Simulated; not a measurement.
A starting guess for TeMo:

```yaml
crystal:
  lattice:
    - [1.73096, -5.26334, 0.00000]
    - [1.73096, 5.26334, 0.00000]
    - [0.00000, 0.00000, 4.34436]
  atoms:
    - { symbol: Te, position: [0.63900, 0.36100, 0.25000] }
    - { symbol: Mo, position: [0.91800, 0.08200, 0.25000] }
    - { symbol: Te, position: [0.36100, 0.63900, 0.75000] }
    - { symbol: Mo, position: [0.08200, 0.91800, 0.75000] }
```

**Question.** What pressure and largest force component does DFT-r²SCAN with PAW potentials find here?

**Answer.** 1.7 GPa and 0.46 eV/Å.

**Question.** Cell and atoms are relaxed under the start's symmetry. What changes?

**Answer.** The volume grows by 7.6 % and the energy changes by -42 meV/atom; space group Cmcm. Structure at the end of this first relaxation, on a coarse k-mesh:
```yaml
crystal:
  lattice:
    - [2.01037, -4.79779, 0.00000]
    - [2.01037, 4.79779, 0.00000]
    - [0.00000, 0.00000, 4.41589]
  atoms:
    - { symbol: Te, position: [0.63878, 0.36122, 0.25000] }
    - { symbol: Mo, position: [0.93380, 0.06620, 0.25000] }
    - { symbol: Te, position: [0.36122, 0.63878, 0.75000] }
    - { symbol: Mo, position: [0.06620, 0.93380, 0.75000] }
```

The start of the workflow was typed in or built on a structure type; neither database checked (COD, Materials Project) lists it. Its standing as an ambient phase is unchecked. The r²SCAN relaxation kept the symmetry of its start; whether a distortion lowers the energy is not shown. The run is not spin-polarised. Its formation energy is positive at this level, so the cell may be metastable or incomplete. Scalar-relativistic: spin–orbit coupling is off unless named, which matters more the heavier the elements.

Potentials: the earlier of the program's two PAW sets. The files were generated under PBE; for other functionals the program regenerates the frozen cores, and for LDA and PBEsol the local potential too.
